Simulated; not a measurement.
RbCl:
Space group Fm-3m (No. 225); a = b = c = 6.6148 Å, α = β = γ = 90.00°

```json
[
 {"atom": "Rb", "site": "4a", "symmetry": "m-3m", "x": "0.0000", "y": "0.0000", "z": "0.0000"},
 {"atom": "Cl", "site": "4b", "symmetry": "m-3m", "x": "0.5000", "y": "0.5000", "z": "0.5000"}
]
```
(The calculation used a cell of 2 atoms; values per cell refer to that cell.)

Relaxed with r²SCAN.

Question: Decompose the optical modes at the zone centre into irreducible representations, and say which are infrared and Raman allowed.

Answer: Point group m-3m: Γ_opt = T1u. Infrared: T1u. Raman: none.

Question: Assign frequencies (DFPT, r²SCAN in a plane-wave PAW code; without the LO–TO term).

Answer: T1u 117 cm⁻¹.

The r²SCAN relaxation kept the symmetry of its start; phonons on a q-mesh show no instability.

Potentials: the later of the program's two PAW sets.
